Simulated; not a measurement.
A starting guess for Pm:

```xyz
4
Lattice="3.6401 0.0000 0.0000 -1.8201 3.1524 0.0000 0.0000 0.0000 11.7121" Properties=species:S:1:pos:R:3 pbc="T T T"
Pm     0.0000     0.0000     0.0000
Pm     0.0000     0.0000     5.8561
Pm     0.0000     2.1016     2.9280
Pm     1.8201     1.0508     8.7841
```
Starting moments (μB, in the order of the atoms Pm Pm Pm Pm): 4.0 4.0 4.0 4.0.

**Question.** What pressure does LDA in a plane-wave PAW code find here?

**Answer.** -2.9 GPa.

**Question.** Cell and atoms are relaxed under the start's symmetry. What changes?

**Answer.** The volume shrinks by 16.3 % and the energy changes by -56 meV/atom; space group P6_3/mmc. Structure at the end of this first relaxation, on a coarse k-mesh:
```xyz
4
Lattice="3.4223 0.0000 0.0000 -1.7112 2.9638 0.0000 0.0000 0.0000 11.0849" Properties=species:S:1:pos:R:3 pbc="T T T"
Pm     0.0000     0.0000     0.0000
Pm     0.0000     0.0000     5.5425
Pm     0.0000     1.9759     2.7712
Pm     1.7112     0.9879     8.3137
```

The LDA relaxation kept the symmetry of its start. The runs shown start from the moments given; the last run of the workflow is ferromagnetic, chosen from 3 collinear starts compared on coarse meshes (ties went to the first, and starts can fall back to one state), not a proven ground state. The 4f shell is in the valence, and the state reached may lie above the lowest one. No Hubbard U is applied. Spin–orbit coupling is left out wherever it is not named.

Potentials: the later of the program's two PAW sets.
